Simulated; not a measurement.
Q: Monolayer Te (β-tellurene-type, P2/m in the vacuum cell, 3 atoms) is relaxed with DFT-PBE with PAW potentials. What in-plane lattice and thickness result?

A: a = 4.231 Å, b = 5.687 Å; 2.06 Å between the outermost nuclei.

Band gap: 1.27 eV (indirect). Valence-band maximum: at Γ. Conduction-band minimum: on the Y–Γ line, 52 % of the way from Y. Ionisation potential (Kohn–Sham): 4.84 eV. Electron affinity (Kohn–Sham): 3.57 eV. Electron effective mass, in the valley on the Y–Γ line, 52 % of the way from Y: 0.19 along x, 1.1 along y (mₑ). Hole effective mass, in the valley at Γ: 0.11 along x, 0.26 along y (mₑ).

The layer was typed in or built on a layer type; whether it exists free-standing was not checked. Symmetry was held in the PBE relaxation; whether a distortion lowers the energy is not shown. Scalar-relativistic: spin–orbit coupling is off unless named, which matters more the heavier the elements.

Potentials: the later of the program's two PAW sets.
